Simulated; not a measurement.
According to LDA (plane waves, PAW), FeS in the tetragonal phase (P4/nmm; Fe on 2a, S on 2c) relaxes to a = 3.516 Å, c = 4.881 Å. Fe has 4 nearest neighbours from 2.12 Å (tetrahedral). Its formation energy from the elements is -0.71 eV/atom, with no fitted shifts.

Electronic character: metallic (no gap). The magnetic state found is non-magnetic (starting moments vanished).

An equation-of-state fit gives a bulk modulus of 32.9 GPa. Bader charges are Fe +0.48, S -0.48 e.

The measured cell (COD 4124261, doi:10.1021/jacs.5b06687; 298 K, pressure taken as ambient) has 17.03 Å³ per atom; the computed volume differs by -11.4 %, which includes thermal expansion and zero-point motion, and at this size may mean another phase or pressure.

The workflow started from an entry of the Crystallography Open Database (COD, 298 K), which files this formula under 3 space groups. Whether it is the stable phase at ambient conditions was not checked. The cell was relaxed with LDA under the symmetry of its start; its stability against distortions is not shown here. The workflow began spin-polarised and lost its moments. A crystal of weakly bound layers computed without a dispersion correction: the cell and the soft elastic constants depend strongly on that. The references are the lowest solids computed at this level, not always the standard phases.

Potentials: the later of the program's two PAW sets.
